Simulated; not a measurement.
LiF (rock salt, Fm-3m) at seven volumes, HSE06 in a plane-wave PAW code, scaled uniformly. One row is withheld.

```json
[
 {"V (Å³/atom)": "7.338", "P (GPa)": "8.48", "gap on the k-mesh (eV)": "12.49"},
 {"V (Å³/atom)": "7.580", "P (GPa)": "5.20", "gap on the k-mesh (eV)": "12.14"},
 {"V (Å³/atom)": "7.822", "P (GPa)": "2.40", "gap on the k-mesh (eV)": "11.82"},
 {"V (Å³/atom)": "8.064", "P (GPa)": "0.01", "gap on the k-mesh (eV)": "11.52"},
 {"V (Å³/atom)": "8.306", "P (GPa)": "-2.03", "gap on the k-mesh (eV)": "11.24"},
 {"V (Å³/atom)": "8.548", "P (GPa)": "-3.78", "gap on the k-mesh (eV)": "10.98"},
 {"V (Å³/atom)": "8.790", "P (GPa)": "?", "gap on the k-mesh (eV)": "?"}
]
```

Q: Fit the shown pressures and predict the withheld one.

A: P = (3/2)B₀(x^(7/2) − x^(5/2))[1 + (3/4)(B′ − 4)(x − 1)] with x = (V₀/V)^(2/3). Least squares on the six rows gives V₀ = 8.065 Å³/atom, B₀ = 73.5 GPa, B′ = 4.22. At V = 8.790, x = 0.9442 and P = -5.28 GPa. The run itself gave -5.29 GPa.

Q: Do the same for the gap.

A: A parabola in y = ln(V/V₀) gives E_g = 11.52 + (-9.6)y + (7)y² eV; at y = 0.0861 that is 10.74 eV. The run gave 10.73 eV.

Symmetry was held in the HSE06 relaxation.

Potentials: the later of the program's two PAW sets.
